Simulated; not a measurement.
Input:

TiPbO$_{3}$:
Space group Pm-3m (No. 221); a = 3.9193 Å, b = 3.9193 Å, c = 3.9193 Å, α = 90.00°, β = 90.00°, γ = 90.00°

| atom | site | symmetry | x | y | z |
|---|---|---|---|---|---|
| Pb | 1a | m-3m | 0.0000 | 0.0000 | 0.0000 |
| Ti | 1b | m-3m | 0.5000 | 0.5000 | 0.5000 |
| O | 3c | 4/mm.m | 0.0000 | 0.5000 | 0.5000 |

This is the PBEsol-relaxed structure.

Question: All from PBEsol (plane waves, PAW), unless another level is named. Estimate the Debye temperature from the elastic constants.

Answer: 498 K.

Question: And the elastic constants (relaxed ions, GPa)?

Answer: C11 = 318, C12 = 127, C44 = 101.

This is a known high-temperature phase of the composition, computed here at zero pressure and temperature. The cell was relaxed with PBEsol under the symmetry of its start; whether a distortion lowers the energy is not shown. The run is not spin-polarised. Spin–orbit coupling is left out wherever it is not named.

Potentials: the later of the program's two PAW sets.
